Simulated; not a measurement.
**GdO (rocksalt structure)**

Method: r²SCAN, scalar-relativistic; collinear spin; PAW, 500 eV, 12×12×12 k-mesh, Gaussian smearing of 0.05 eV. The datasets are the program's generated set soft_2.

```
CELL_PARAMETERS angstrom
0.00000 2.43761 2.43761
2.43761 0.00000 2.43761
2.43761 2.43761 0.00000
ATOMIC_POSITIONS crystal
Gd 0.50000 0.50000 0.50000
O 0.00000 0.00000 0.00000
```

This is a trial structure; measured cells of the compound in the Crystallography Open Database are in space group F-43m.

The geometry is fixed. Moments are started on Gd in several ways. q is the propagation vector of an order in a doubled cell, in units of this cell's reciprocal vectors; doubled cells take an equivalent mesh or are counted from a ferromagnetic run in the same cell, unless said otherwise. Energies count from the first row, the state in which the cell was relaxed.

**Question.** Rank the starts by the energy at which they end, lowest first (meV/atom from the last run of the relaxation).
A. antiparallel, q = (0, 1/2, 1/2)
B. no spin polarisation
C. ferromagnetic
D. antiparallel, q = (0, 0, 1/2)

**Answer.** D (-29.2), A (-15.0), C (0.0), B (3786.5).

| start | largest typed moment (μB) | ΔE (meV/atom) | gap on the mesh (eV) | P (GPa) | final spin moments (μB) |
| --- | --- | --- | --- | --- | --- |
| ferromagnetic | 7.58 | 0.0 | metal | 0.0 | Gd 6.88 |
| no spin polarisation | 0.00 | 3786.5 | metal | 3.6 | none |
| antiparallel, q = (0, 0, 1/2) | 7.00 | -29.2 | metal | -0.2 | Gd 6.94, -6.94 |
| antiparallel, q = (0, 1/2, 1/2) | 7.00 | -15.0 | metal | -0.2 | Gd 6.91, -6.91 |

The row without spin polarisation prices the pairing of the open shell's electrons, not a magnetic ordering energy.

Only orders that fit these small cells were tried, so the real crystal's order may be another.

Without a U the 4f levels of Gd lie too near the Fermi level, so their share of the states there, and what hangs on it, is overstated. Spin–orbit coupling is left out. The run wasn't fully tested for a lower electronic state. Site moments are of spin, integrated over atomic spheres.

Time and hardware: 6 of the runs behind this (inputs of 2 to 4 atoms) needed 12 s to 2 min of wall time each (median 41 s), on 2 threads of Arm Neoverse V2. Launch command: `dft run input.yaml --threads 2 --pin off --max-ram 2662MiB --backend cpu --events-out ev --progress --plain --runs-dir out`. The hosts were shared, so the times are rough. The program was a development build.
